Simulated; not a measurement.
A distorted cell of HgO (space group Pnma):

```xyz
8
Lattice="6.5335 0.0000 0.0000 0.0000 5.4872 0.0000 0.0000 0.0000 3.5370" Properties=species:S:1:pos:R:3 pbc="T T T"
Hg     4.0172     4.1154     2.6477
Hg     2.5163     1.3718     0.8893
Hg     5.7831     1.3718     0.8792
Hg     0.7504     4.1154     2.6578
O      5.6435     4.1154     0.3193
O      0.8901     1.3718     3.2177
O      4.1569     1.3718     2.0878
O      2.3767     4.1154     1.4492
```

Level of theory: PBEsol (plane waves to 420 eV, PAW, scalar-relativistic). k mesh 5×6×9 (Γ-centred), Fermi-Dirac smearing 0.05 eV. The energy includes the smearing's −TS. Stress and pressure are positive under compression. HgO was relaxed with its symmetry unable to fall. Spin-orbit coupling is left out, though Hg is heavy.

Question: What is the stress tensor (GPa)?

Answer: 
```
   2.46     0.00     0.00
   0.00     1.28     0.00
   0.00     0.00     1.57
```
The pressure, a third of the trace, is 1.77 GPa.

Question: It is the relaxed cell scaled evenly to V/V₀ = 0.964, atoms relaxed where free. What is its energy relative to the relaxed cell?

Answer: 3.1 meV/atom.

(A scan under strain: stresses follow from slopes of the energy per volume, elastic moduli from its curvatures.)
